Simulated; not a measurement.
GaAgSe2:
```cif
data_Ag2Ga2Se4
_chemical_formula_sum 'Ag2 Ga2 Se4'
_space_group_name_H-M_alt 'P 1'
_space_group_IT_number 1
_cell_length_a 6.95188
_cell_length_b 6.95188
_cell_length_c 6.95188
_cell_angle_alpha 129.636
_cell_angle_beta 129.636
_cell_angle_gamma 73.990
loop_
_space_group_symop_operation_xyz
  'x, y, z'
loop_
_atom_site_label
_atom_site_type_symbol
_atom_site_fract_x
_atom_site_fract_y
_atom_site_fract_z
_atom_site_occupancy
Ag1 Ag 0.00000 0.00000 0.00000 1
Ag2 Ag 0.75000 0.25000 0.50000 1
Ga1 Ga 0.50000 0.50000 0.00000 1
Ga2 Ga 0.25000 0.75000 0.50000 1
Se1 Se 0.37500 0.40011 0.52511 1
Se2 Se 0.59989 0.12500 0.97489 1
Se3 Se 0.87500 0.84989 0.47489 1
Se4 Se 0.15011 0.62500 0.02511 1
```

Relaxed with PBEsol.

Q: Decompose the optical modes at the zone centre into irreducible representations, and say which are infrared and Raman allowed.

A: Point group -42m: Γ_opt = A1 + 2A2 + 3B1 + 3B2 + 6E. Infrared: B2, E. Raman: A1, B1, B2, E.

Q: Assign frequencies (DFPT, plane-wave PAW PBEsol; without the LO–TO term).

A: E 25, B2 55, B1 59, E 79, E 133, B1 153, B2 156, A2 160, E 165, A1 173, A2 195, B1 233, E 234, B2 236, E 236 cm⁻¹.

Subscripts of B labels follow the axes of the standard setting.

Space group I-42d (chalcopyrite). Symmetry was held in the PBEsol relaxation. The run is not spin-polarised.

Potentials: the later of the program's two PAW sets.
